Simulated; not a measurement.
KNbO3 (cubic perovskite)

```
KNbO3
1.0
    8.05279     0.00000     0.00000
    0.00000     4.02640     0.00000
    0.00000     0.00000     4.02640
K Nb O
2 2 6
Direct
  0.00000   0.00000   0.00000
  0.50000   0.00000   0.00000
  0.25000   0.50000   0.50000
  0.75000   0.50000   0.50000
  0.00000   0.50000   0.50000
  0.50000   0.50000   0.50000
  0.25000   0.50000   0.00000
  0.75000   0.50000   0.00000
  0.25000   0.00000   0.50000
  0.75000   0.00000   0.50000
```

The atoms are displaced by Q × the pattern below (from a DFPT mode at X = (0.5, 0.0, 0.0), largest move 1; Q in Å), at fixed cell. It is one choice among 2 degenerate patterns. (q is in reciprocal vectors of the primitive cell; the cell shown is doubled to hold the pattern.)

```json
[
 {"atom": "Nb3", "x": "0.000", "y": "0.000", "z": "-0.705"},
 {"atom": "Nb4", "x": "0.000", "y": "0.000", "z": "0.705"},
 {"atom": "O7", "x": "0.000", "y": "0.000", "z": "1.000"},
 {"atom": "O8", "x": "0.000", "y": "0.000", "z": "-1.000"},
 {"atom": "O9", "x": "0.000", "y": "0.000", "z": "0.824"},
 {"atom": "O10", "x": "0.000", "y": "0.000", "z": "-0.824"}
]
```

Atoms not listed stay in place.

The numbers are results of PBE (plane waves to 420 eV, PAW, scalar-relativistic), not measurements. k mesh 4×8×8 (Γ-centred), Fermi-Dirac smearing 0.05 eV. The energy includes the smearing's −TS. Left out: 2 of 13 points, with atoms too close for the PAW data. KNbO3 is run without spin polarisation. KNbO3 was relaxed with its symmetry unable to fall. This is a high-temperature form of KNbO3. The zero of ΔE is the undisplaced structure.

The scan covers Q from -0.147 to 0.147 Å in 11 points.

Problem. Is this a single well or a double well?

Solution. A double well: the undisplaced structure is a maximum between two minima.

Problem. Which space group does the distorted structure have?

Solution. Pmma (No. 51), lowered from Pm-3m.

Problem. By a smooth curve, how deep is the well, measured from the undisplaced structure?

Solution. 22.7 meV/cell, cell held fixed.

Problem. What is the energy change at Q = 0.147 Å?

Solution. 196.2 meV/cell.

Problem. By a smooth curve through the points, how far does the most displaced atom move to reach the deepest minimum?

Solution. 0.070 Å from zero.

(A displaced cell: forces are minus the slopes of the energy, force constants its curvatures, and phonons follow from these.)
